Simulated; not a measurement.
**How much do the gradients of VBiO4 depend on the method?**

Cell: an entry of the Crystallography Open Database (COD) (listed for 566 K) whose atoms were relaxed with PBE, the cell held.

Space group I4_1/a:1 (No. 88); a = 5.1470, c = 11.7216 Å.

```
site  Wyckoff  site symmetry       x       y       z
   V       4a           -4..  0.0000  0.5000  0.2500
  Bi       4b           -4..  0.5000  0.0000  0.2500
   O      16f              1  0.6394  0.2491  0.8286
```

One atom of each set is listed; the run and its k-mesh use a cell of 12 atoms with edges of 6.90, 6.90, 6.90 Å.

First run. The numbers come from a DFT calculation (PBE, plane waves and PAW, scalar-relativistic, 420 eV cutoff, Γ-centred 6×6×6 k-points, Fermi–Dirac smearing 0.02 eV).

```
site  V_zz (10²¹ V/m²)     η
   V              4.35  0.00
  Bi              0.83  0.00
   O             -3.94  0.34
```

Second run. The same atoms and settings, except that the functional is r2SCAN and the cutoff is 500 eV.

(1) What does the second run give?

## Answers

(1) 

```
site   V_zz     η  change of V_zz
   V   4.24  0.00           -0.11
  Bi   1.12  0.00           +0.29
   O  -4.10  0.45           -0.16
```

The largest change of V_zz is on Bi, from 0.83 to 1.12. In per cent, |V_zz| changes by -3 on V, +35 on Bi, +4 on O (all sites that start above 0.5).

Spin–orbit coupling is left out, which by the program's warning shifts gradients at and beside heavy atoms such as Bi by some per cent, and by up to a factor of two.
For the second run: The largest force is 0.3 eV/Å, so the atoms aren't at the calculated equilibrium and relaxing them would move these values.

Of two timed runs behind this (inputs of 12 atoms), the shorter took 59 s of wall time and the longer 81 s, on one thread of Arm Neoverse V1. Launch command: `dft run input.yaml --threads 1 --pin off --max-ram 3072MiB --backend cpu --events-out ev --progress --plain --runs-dir out`. The hosts were shared with other jobs. The program was a development build.
